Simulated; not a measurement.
Settings compared: GaPbS$_{2}$

Launch command:

```bash
dft run input.yaml --threads 1 --pin off --max-ram 2560MiB --backend cpu --events-out ev --progress --plain --runs-dir out
```

Input:

```yaml
crystal:
  lattice:
    - [0.0, 6.052977, 0.0]
    - [6.052977, 0.0, 0.0]
    - [3.026489, 3.026489, -5.496783]
  atoms:
    - { symbol: Pb, position: [0.0, 0.0, 0.0] }
    - { symbol: Pb, position: [0.75, 0.25, 0.5] }
    - { symbol: Ga, position: [0.5, 0.5, 0.0] }
    - { symbol: Ga, position: [0.25, 0.75, 0.5] }
    - { symbol: S, position: [0.375, 0.4133, 0.75] }
    - { symbol: S, position: [0.5867, 0.125, 0.25] }
    - { symbol: S, position: [0.875, 0.8367, 0.75] }
    - { symbol: S, position: [0.1633, 0.625, 0.25] }
  symmetry: { tolerance: 0.0003 }
kpoints:
  mp_grid: { grid: [4, 4, 4], shift: [0, 0, 0] }
magnetization:
  spin_polarized: false
scf:
  occupations: { method: methfessel_paxton, width: 0.0829 }
hamiltonian:
  pseudopotentials: { kind: paw }
  xc: pbesol
basis:
  ecutwfc: 420
output:
  forces: true
  stress: true
  eigenvalues: true
relax:
  max_steps: 40
  cell: {}
```

Origin of the cell: a known structure type with other elements, at an estimated volume, so it need not be a known compound.

Output of this run (shortened):

```
Pseudopotentials: kind: paw
Pseudopotential: Pb, paw, valence charge 14, recommended cutoff 420 eV (normal), Pb.paw
Pseudopotential: Ga, paw, valence charge 13, recommended cutoff 420 eV (normal), Ga.paw
Pseudopotential: S, paw, valence charge 6, recommended cutoff 420 eV (normal), S.paw
Functional definition: PBEsol
  exchange = pbesol_x
  correlation = pbesol_c
Crystal: 8 atoms, lattice volume = 201.394 Å³
Basis set: ecut = 420 eV, 3971 PW (Γ), exchange–correlation on 90×90×96 points (8 copies of the dense FFT grid, shifted against one another)
Bands: 47, of which v1, the nominal top of the filled ones, is band 39 counted from 1 (38 counted from 0)
Symmetry: 8 space group operations
Space group: I-42d (ITA 122), of the structure as read, at distance tolerance 1.8e-3 Å
k-points: 13 of 64 (time reversal used)
[… 8 lines left out …]
Initial density: superposition of atomic densities (neutral atoms: chi_scale 0, normalization atom), corrected by the library's trained network
Functional: x = pbesol(κ = 0.804, μ = 0.123457), c = pbesol(β = 0.046)
SCF iter   1: F=—  HF=-34537.345719 eV  Δρ=6.54e-3  dr2=1.88e-1
SCF iter   2: F=—  HF=-34537.310174 eV  S|Δr|=    0.00e0  Δρ=3.43e-3  dr2=3.62e-2  defer=22
SCF iter   3: F=—  HF=-34537.311249 eV  S|Δr|=    0.00e0  Δρ=3.27e-3  dr2=2.90e-2  defer=22
SCF iter   4: F=—  HF=-34537.300491 eV  S|Δr|=    0.00e0  Δρ=1.09e-3  dr2=5.07e-3  defer=22
SCF iter   5: F=—  HF=-34537.300072 eV  S|Δr|=    0.00e0  Δρ=4.82e-4  dr2=1.00e-3  defer=22
SCF iter   6: F=—  HF=-34537.300035 eV  S|Δr|=    0.00e0  Δρ=2.43e-4  dr2=3.70e-4  defer=22
SCF iter   7: F=—  HF=-34537.300003 eV  S|Δr|=    0.00e0  Δρ=1.35e-4  dr2=1.08e-4  defer=22
SCF iter   8: F=—  HF=-34537.299985 eV  S|Δr|=    0.00e0  Δρ=6.16e-5  dr2=2.19e-5  defer=22
SCF iter   9: F=—  HF=-34537.300001 eV  S|Δr|=    0.00e0  Δρ=1.82e-5  dr2=1.20e-6  defer=22
SCF iter  10: F=-34537.300001 eV  HF=-34537.300001 eV  S|Δr|=    0.00e0  Δρ=4.49e-6  dr2=5.70e-8
relax step   1: F+E_penalty+E_count = -34537.300001 eV  Δ(F+E_penalty+E_count) = +0.000e0 eV  max|allowed force component| = 1.452e0 eV/Å  Δτ_max = 0.0000 Å  P = +5.967 GPa  Ω = 201.394 Å³  ( […]
relax step   2: F+E_penalty+E_count = -34538.196114 eV  Δ(F+E_penalty+E_count) = -8.961e-1 eV  max|allowed force component| = 2.147e-1 eV/Å  Δτ_max = 0.1891 Å  P = -1.998 GPa  Ω = 225.092 Å³ […]
relax step   3: F+E_penalty+E_count = -34538.351900 eV  Δ(F+E_penalty+E_count) = -1.558e-1 eV  max|allowed force component| = 1.041e-1 eV/Å  Δτ_max = 0.0303 Å  P = -1.267 GPa  Ω = 217.853 Å³ […]
relax step   4: F+E_penalty+E_count = -34538.470604 eV  Δ(F+E_penalty+E_count) = -1.187e-1 eV  max|allowed force component| = 3.771e-2 eV/Å  Δτ_max = 0.0246 Å  P = -0.295 GPa  Ω = 209.255 Å³ […]
relax step   5: F+E_penalty+E_count = -34538.552521 eV  Δ(F+E_penalty+E_count) = -8.192e-2 eV  max|allowed force component| = 3.421e-2 eV/Å  Δτ_max = 0.0097 Å  P = -0.001 GPa  Ω = 203.706 Å³ […]
[… 7 lines left out …]
relax step  13: F+E_penalty+E_count = -34538.666900 eV  Δ(F+E_penalty+E_count) = -1.483e-3 eV  max|allowed force component| = 4.721e-3 eV/Å  Δτ_max = 0.0035 Å  P = -0.004 GPa  Ω = 187.782 Å³ […]
relax step  14: F+E_penalty+E_count = -34538.668008 eV  Δ(F+E_penalty+E_count) = -1.108e-3 eV  max|allowed force component| = 1.628e-2 eV/Å  Δτ_max = 0.0006 Å  P = +0.075 GPa  Ω = 186.283 Å³ […]
relax step  15: F+E_penalty+E_count = -34538.661412 eV  Δ(F+E_penalty+E_count) = +6.595e-3 eV  max|allowed force component| = 1.149e-2 eV/Å  Δτ_max = 0.0095 Å  P = -0.055 GPa  Ω = 183.227 Å³ […]
relax step  16: F+E_penalty+E_count = -34538.668258 eV  Δ(F+E_penalty+E_count) = -2.507e-4 eV  max|allowed force component| = 4.696e-3 eV/Å  Δτ_max = 0.0026 Å  P = +0.001 GPa  Ω = 186.209 Å³ […]
relax step  17: F+E_penalty+E_count = -34538.667967 eV  Δ(F+E_penalty+E_count) = +2.913e-4 eV  max|allowed force component| = 4.713e-3 eV/Å  Δτ_max = 0.0000 Å  P = +0.000 GPa  Ω = 186.209 Å³  stress off target by 8.94e-3 GPa […]
SCF 17 converged in 5 iterations: F = -34538.667967 eV  dr2 = 7.12e-11
basis re-selected at this cell: Δ(F+E_penalty+E_count) = +2.913e-4 eV, ΔP = -0.000 GPa vs the last step (what re-selecting the basis moved, of the pressure what is left beyond the Pulay corre […]
SCF converged after 5 iterations
Stability not checked: this state was not tested for a lower state beside it, because cold or Methfessel-Paxton smearing, or corrected tetrahedra, fill the levels in a way that the test cannot read (fill_not_monotonic; […]
Free energy (F): -34538.667967 eV
Harris-Foulkes:  -34538.667967 eV  (|F-HF|=5.82e-11)
Internal energy: -34538.668644 eV  (E = F + TS)
E sigma→0 (E₀):  -34538.668136 eV
Entropy (-TS):   0.000677 eV (0.085 meV/atom)
Fermi energy:    8.692150 eV
--- Per-component energies (eV) ---
  E_band       = -249.900732
  E_kinetic    = 1230.012630
  E_local      = -6956.213052  (includes V_loc(G=0)·N_el)
  E_nonlocal   = 1673.851755
  E_hartree    = 3021.136292
  E_xc         = -958.176777
  E_vxc        = -729.058446  (∫ρ·V_xc dr)
  E_paw        = -26745.536729  (= ΣΔE_a)
  E_vpaw       = -1510.766397  (= ΣTr[D̂ρ^β])
  E_aug_tail   = -0.000132  (compensation charges beyond the density's cutoff)
  E_ewald      = -5805.840617
  E_core_change = 2.097986  (= ΣΔE_core)
  E_smearing   = 0.000677  (= −TS)
  Σ components = -34538.667967   (vs F -34538.667967, Δ=0.00e0)
--- Forces (eV/Å), atoms counted from 1 ---
  atom   1  Pb     0.000000     0.000000    -0.000000
  atom   2  Pb     0.000000    -0.000000    -0.000000
  atom   3  Ga    -0.000000    -0.000000    -0.000000
  atom   4  Ga    -0.000000    -0.000000    -0.000000
  atom   5  S     -0.004713     0.000000    -0.000000
  atom   6  S     -0.000000     0.004713     0.000000
  atom   7  S      0.004713    -0.000000     0.000000
  atom   8  S      0.000000    -0.004713    -0.000000
  max |Σ_I F_I| component: 1.32e-16 eV/Å
--- Stress (GPa, compression-positive) ---
        0.005026       0.000000       0.000000
        0.000000       0.005026       0.000000
        0.000000       0.000000      -0.008940
  P = ⅓ Tr σ = 0.0004 GPa (0.004 kbar)
--- Relaxed structure (15 steps of the walk, 13 accepted, 2 SCFs on fresh bases) ---
  F+E_penalty+E_count = -34538.667967 eV   max|allowed force component| = 4.713e-3 eV/Å   (the final SCF, on the basis selected at the relaxed cell)
  cell:  # Å, volume = 186.2092 Å³
    - [-7.085e-15, 6.873215, 3.126e-7]
    - [6.873215, -7.085e-15, 3.126e-7]
    - [3.436608, 3.436608, -3.941678]
  atoms:
    - { symbol: Pb, position: [-8.060e-19, 2.542e-19, 0.0] }
    - { symbol: Pb, position: [0.750000, 0.25, 0.500000] }
    - { symbol: Ga, position: [0.500000, 0.500000, 0.0] }
    - { symbol: Ga, position: [0.25, 0.750000, 0.5] }
    - { symbol: S, position: [0.375, 0.441636, 0.750000] }
    - { symbol: S, position: [0.558364, 0.125, 0.25] }
    - { symbol: S, position: [0.875000, 0.808364, 0.750000] }
    - { symbol: S, position: [0.191636, 0.625000, 0.250000] }
```

The same input was run again with these changes:

1. `scf.lower_state_search` default → "off"
2. `scf.mixing.preconditioner` default → resta
3. `hamiltonian.xc` pbesol → rpbe
4. `scf.mixing` default → { algorithm: anderson, beta: 0.001, ndim: 1 }; `scf.max_iter` default → 60

| run | end | SCF iterations | volume (Å³/atom) | max force component (eV/Å) | moment (μB) | ΔE(σ→0) (meV/atom) |
| --- | --- | --- | --- | --- | --- | --- |
| base | converged | 119 | 23.28 | 0.005 | – | 0 |
| 1 | converged | 119 | 23.28 | 0.005 | – | 0.00 |
| 2 | converged | 114 | 23.28 | 0.004 | – | 0.00 |
| 3 | converged | 102 | 28.40 | 0.001 | – | – |
| 4 | SCF not converged | 60 | – | – | – | – |

Energies are compared only where functional, datasets, charge and starting cell are the same.

Caveats of the base run: no spin-orbit coupling, though heavy elements are present; the k mesh is coarse if the cell is a metal; the relaxation held the start's symmetry, so the end may be a saddle point.

Run 3: forces of this functional can be a tenth off on datasets made under PBE; no dispersion correction, so spacings can come out too large where layers or molecules are weakly bound.

Time of the base run: 3.7 min on 1 thread of Arm Neoverse V2, on a shared host, peak memory 0.47 GiB, from the program's own first density.
